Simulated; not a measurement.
An input:

Input:
```yaml
crystal:
  lattice:
    - [3.801869321, 0.0, 0.0]
    - [-1.9009346605, 3.2925154139, 0.0]
    - [0.0, 0.0, 6.5189]
  atoms:
    - { symbol: In, position: [0.6666666667, 0.3333333333, 0.78038] }
    - { symbol: In, position: [0.3333333333, 0.6666666667, 0.21962] }
    - { symbol: Te, position: [0.0, 0.0, 0.5] }
    - { symbol: O, position: [0.6666666667, 0.3333333333, 0.12817] }
    - { symbol: O, position: [0.3333333333, 0.6666666667, 0.87183] }
kpoints:
  mp_grid: { grid: [7, 7, 4] }
basis: { xc_grid: 2 }
hamiltonian:
  xc: pbesol
  pseudopotentials: { paw: { folder: ./paw }, kind: paw }
scf:
  occupations: { method: gaussian, width: 0.05 }
relax:
  f_tol: 0.02
  max_steps: 150
  cell: {}
output: { eigenvalues: true }
```

Task: How many symmetry operations and irreducible k-points will the run report?

Result: 12 operations, 28 of 196 k-points.

Task: With a cutoff of 420 eV, how many plane waves at Γ?

Result: 1605.

It took around 40 core-seconds (rough) on shared server cores.

Space group P-3m1. The start of the workflow was typed in or built on a structure type; neither database checked (COD, Materials Project) lists it. Its standing as an ambient phase is unchecked. Symmetry was held in the PBEsol relaxation; whether a distortion lowers the energy is not shown. Scalar-relativistic: spin–orbit coupling is off unless named, which matters more the heavier the elements.

Potentials: the earlier of the program's two PAW sets. The files were generated under PBE; for other functionals the program regenerates the frozen cores, and for LDA and PBEsol the local potential too.

The program is a plane-wave DFT code.
